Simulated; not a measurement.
Data:

AlCo:
Space group Fm-3m (No. 225); a = b = c = 4.7318 Å, α = β = γ = 90.00°

```
atom  site  symmetry       x       y       z
----  ----  --------  ------  ------  ------
Co      4a      m-3m  0.0000  0.0000  0.0000
Al      4b      m-3m  0.5000  0.5000  0.5000
```
(The calculation used a cell of 2 atoms; values per cell refer to that cell.)

This is the PBEsol-relaxed structure.

Question: All from DFT-PBEsol with PAW potentials, unless another level is named. Predict the bulk modulus (Birch–Murnaghan fit).

Answer: 132 GPa.

Question: And the highest zone-centre frequency?

Answer: 41.3 meV.

The start of the workflow was typed in or built on a structure type; neither database checked (COD, Materials Project) lists it. Its standing as an ambient phase is unchecked. The cell was relaxed with PBEsol under the symmetry of its start. At this level the phase is mechanically unstable. The workflow began spin-polarised and lost its moments. Its formation energy is positive at this level, so the cell may be metastable or incomplete. On the denser mesh and wider smearing of the elastic run this cell carries a stress of 0.3 GPa.

Potentials: the earlier of the program's two PAW sets. The files were generated under PBE; for other functionals the program regenerates the frozen cores, and for LDA and PBEsol the local potential too.
